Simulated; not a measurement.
**MgO with Cd replacing Mg: gradients before and after relaxing the atoms**

Start: a supercell of MgO (rock salt type, Fm-3m) built from a refined structure from the COD (the entry's cell lengths or inner coordinates differ somewhat from later room-temperature determinations), with all atoms left at the host's positions.

```cif
data_Mg26CdO27
_symmetry_space_group_name_H-M 'Fm-3m'
_symmetry_Int_Tables_number 225
_cell_length_a 12.6510
_cell_length_b 12.6510
_cell_length_c 12.6510
_cell_angle_alpha 90.000
_cell_angle_beta 90.000
_cell_angle_gamma 90.000
loop_
_atom_site_label
_atom_site_type_symbol
_atom_site_symmetry_multiplicity
_atom_site_Wyckoff_symbol
_atom_site_fract_x
_atom_site_fract_y
_atom_site_fract_z
Cd Cd 4 a 0.0000 0.0000 0.0000
Mg2 Mg 48 h 0.1667 0.1667 0.0000
Mg5 Mg 32 f 0.3333 0.1667 0.1667
Mg15 Mg 24 e 0.5000 0.5000 0.3333
O28 O 32 f 0.1667 0.1667 0.1667
O30 O 24 e 0.5000 0.5000 0.1667
O32 O 48 i 0.5000 0.3333 0.3333
O41 O 4 b 0.5000 0.5000 0.5000
```

One atom of each set is listed; the run and its k-mesh use a cell of 54 atoms with edges of 8.95, 8.95, 8.95 Å.

Method: Kohn–Sham DFT, PBE, plane waves and PAW, scalar-relativistic, 420 eV cutoff, Γ-centred 3×3×3 k-points, Fermi–Dirac smearing 0.01 eV.

The largest force at the start is 2.6 eV/Å. Relaxing the ions at fixed cell moves them by 0.118 Å at most (atom 34, O) and 0.041 Å rms.

```csv
site,moved (Å),first shell before,first shell after,V_zz before (10²¹ V/m²),η before
Cd,0.000,6 O at 2.11 Å,6 O at 2.23 Å,0.00,–
Mg2,0.019,6 O at 2.11 Å,6 O at 2.09–2.12 Å,0.047,0.14
Mg15,0.019,6 O at 2.11 Å,6 O at 2.01–2.11 Å,-0.042,0.00
O28,0.003,6 Mg at 2.11 Å,6 Mg at 2.11 Å,0.079,0.00
O30,0.118,"5 Mg at 2.11 Å, 1 Cd at 2.11 Å","5 Mg at 2.01–2.12 Å, 1 Cd at 2.23 Å",0.53,0.00
O32,0.001,6 Mg at 2.11 Å,6 Mg at 2.09–2.11 Å,-0.026,0.39
```

Task: What are V_zz and η after the relaxation?

Result: 

```json
{"site": "Cd", "V_zz after": "0.00", "η after": "–", "change of V_zz": "0.00"}
{"site": "Mg2", "V_zz after": "0.27", "η after": "0.62", "change of V_zz": "+0.23"}
{"site": "Mg15", "V_zz after": "-0.61", "η after": "0.00", "change of V_zz": "-0.57"}
{"site": "O28", "V_zz after": "0.17", "η after": "0.00", "change of V_zz": "+0.09"}
{"site": "O30", "V_zz after": "1.15", "η after": "0.00", "change of V_zz": "+0.62"}
{"site": "O32", "V_zz after": "-0.66", "η after": "0.25", "change of V_zz": "-0.63"}
```

The largest change of V_zz is on O32, from -0.026 to -0.66. In per cent, |V_zz| changes by +117 on O (all sites that start above 0.5). Other sites with |V_zz| of 0.02 or less aren't listed.

The defect repeats with the cell of 54 atoms, so it feels its images: sites between two images don't show the values beside a lone defect, and zeros or small values of η there can come from the images' arrangement. Without spin–orbit coupling (the program notes it for Cd) the gradients can shift by some per cent, and by up to a factor of two, as the program warns.
Before: The cell keeps the host's lattice, where the PBE pressure is 8 GPa. The neighbours have not yet relaxed around the defect (largest force 2.6 eV/Å), so a real crystal will differ.
After: The relaxation keeps the site symmetry m-3m of the start, so the impurity can't leave its site; a start off the site could end lower. The cell keeps the host's lattice, where the PBE pressure is 7 GPa.

Timing: of two timed runs behind this (inputs of 54 atoms), the shorter needed 4.6 min of wall time and the longer 15 min, on one thread of AMD EPYC 7571. Launch command: `dft run input.yaml --threads 1 --pin off --max-ram 3072MiB --backend cpu --events-out ev --progress --plain --runs-dir out`. The machines were shared, and the program was a development build.
